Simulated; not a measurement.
A decomposition energy, worked out: Sb2Se

Theory: DFT PBE, scalar-relativistic, plane waves, PAW. All cells share a 420 eV cutoff and Γ-centred k meshes spaced at most about 0.3 Å⁻¹ (about 0.25 or finer for metals, 2π included). No spin polarisation.

Formation energies are uncorrected and refer to the elements' standard structures at the same level.

These are static total energies at zero pressure. Weakly bound directions are ill-defined at this level, which has no dispersion term (Sb2Se3 Pnma). These runs have no spin–orbit coupling, which can matter for Sb. The reference form of Se is held partly by dispersion forces, which this level lacks.

A trial structure of Sb2Se (reached from: Ga2Cu type (P4/mmm); relaxed: space group P4/mmm (No. 123), a = 3.530 Å, c = 6.639 Å) has a formation energy of 0.312 eV/atom. It holds Sb–Sb pairs (shortest 2.98 Å). At its composition the lowest mixture among the elements and 2 reference phases computed alike (others may be missing) consists of these:

```
        phase             source  ΔE_f (eV/atom)
   Sb (solid)            element          -0.002
Sb2Se3 (Pnma)  Materials Project          -0.263
```

The lowest database cell of Sb (-0.002) lies slightly below the reference, hence the non-zero entry.

Task: Write the balanced decomposition and find its energy per atom, per formula unit and per mole of formula units.

Result: Balancing Sb and Se gives 3 Sb2Se → 4 Sb + Sb2Se3. The left side holds 9 atoms, and the products take 4/9 (Sb) and 5/9 (Sb2Se3) of them. The mixture therefore lies at 4/9 × (-0.002) + 5/9 × (-0.263) = -0.147 eV/atom. The reaction energy is -0.147 − (0.312) = -0.459 eV/atom. Times 3 atoms that is -1.377 eV per Sb2Se, and times 96.485 it is -133 kJ per mole of Sb2Se. Decomposition is downhill, so the trial structure is unstable against this mixture.
